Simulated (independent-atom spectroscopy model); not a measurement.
**K₃B₆ClO₁₀: microprobe k-ratios**

Material: K₃B₆ClO₁₀, density 2.308 g/cm³ (from a DFT-relaxed cell). k-ratios are calculated against notional pure-element standards by Monte Carlo with 8000 tracks; absorption is included, secondary fluorescence is not, and H to Be give no line. Absorption of lines under 1 keV comes from tables that are poor there, so their k-ratios are uncertain by tens of per cent; lines near an edge of the matrix are ill-defined too.

Beam 15 keV at normal incidence, take-off angle 52.5°.

| line | mass share (%) | k-ratio | k / mass fraction | escaping fraction | mean depth (nm) |
| --- | --- | --- | --- | --- | --- |
| K Kα | 31.1 | 0.278 | 0.89 | 0.95 | 720 |
| B Kα | 17.2 | 0.0765 | 0.45 | 0.14 | 920 |
| Cl Kα | 9.4 | 0.0839 | 0.89 | 0.94 | 760 |
| O Kα | 42.4 | 0.126 | 0.30 | 0.20 | 880 |

Run: 0.71 s of CPU time on 1 thread of Intel(R) Xeon(R) Processor @ 2.60GHz (shared host), peak memory 0.87 GiB. The time includes the standards where they had not yet been cached.
